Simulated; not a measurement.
Relaxed-ion elastic tensor of BaInHO₂ in space group P4/mmm (No. 123; Ba on 1d, In on 1a, O on 2f, H on 1b) in GPa (Voigt order), PBEsol in a plane-wave PAW code; density 6.65 g/cm³, 14.24 Å³ per atom.

```
 216  82.5  54.4   0.0   0.0   0.0
82.5   216  54.4   0.0   0.0   0.0
54.4  54.4   158   0.0   0.0   0.0
 0.0   0.0   0.0  51.0   0.0   0.0
 0.0   0.0   0.0   0.0  51.0   0.0
 0.0   0.0   0.0   0.0   0.0  74.7
```

Q: Is the crystal mechanically stable?

A: Yes: the smallest eigenvalue of C is 51.0 GPa.

Q: Work out the Voigt, Reuss and Hill averages.

A: K_V = 108, K_R = 104, K_H = 106; G_V = 61.9, G_R = 60.0, G_H = 61.0 GPa.

Q: Give Young's modulus, Poisson's ratio, Pugh's ratio and the universal anisotropy index.

A: E = 9KG/(3K + G) = 153 GPa; ν = 0.26; K/G = 1.74 (near the Pugh limit of 1.75, no verdict); A_U = 5G_V/G_R + K_V/K_R − 6 = 0.20.

Q: Estimate the sound speeds and the Debye temperature.

A: v_l = √((K + 4G/3)/ρ) = 5310 m/s, v_t = √(G/ρ) = 3030 m/s, mean 3370 m/s; Θ = (h/k)(3n/4πV)^(1/3) v_m = 413 K.

Q: Solve the Christoffel equation for the three sound speeds along x, y, z.

A: Eigenvalues of C_ijkl n_j n_l equal ρv². In km/s, slowest first: x 2.77, 3.35, 5.70; y 2.77, 3.35, 5.70; z 2.77, 2.77, 4.88.

Q: How much does each axis shrink under pressure?

A: Linear compressibilities β_i = Σ_j S_ij (j = 1 to 3): x 2.5, y 2.5, z 4.6 per TPa.

The start of the workflow was typed in or built on a structure type; neither database checked (COD, Materials Project) lists it. Its standing as an ambient phase is unchecked. The cell was relaxed with PBEsol under the symmetry of its start. At this level the phase is dynamically unstable (imaginary phonons). Scalar-relativistic: spin–orbit coupling is off unless named, which matters more the heavier the elements.

Potentials: the earlier of the program's two PAW sets. The files were generated under PBE; for other functionals the program regenerates the frozen cores, and for LDA and PBEsol the local potential too.
